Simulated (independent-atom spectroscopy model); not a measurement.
**LaIn₅Ir: ion backscattering**

Material: LaIn₅Ir, density 8.844 g/cm³ (from a DFT-relaxed cell). Calculated for a thin film: kinematic factor at the mean atomic weight, Rutherford cross section in the laboratory frame with L'Ecuyer screening, area = atoms × cross section. Energy loss, isotope splitting and nuclear resonances are left out, resolution is ideal, and atoms about as light as the ion give no peak.

Conditions: 2 MeV ⁴He ions, scattering angle 170°.

```
energy (keV)  assignment  relative intensity  kinematic factor  cross section (b/sr)
        1741          In               100.0            0.8707                  3.12
        1784          La                27.0            0.8919                  4.22
        1841          Ir                49.1            0.9207                  7.67
```
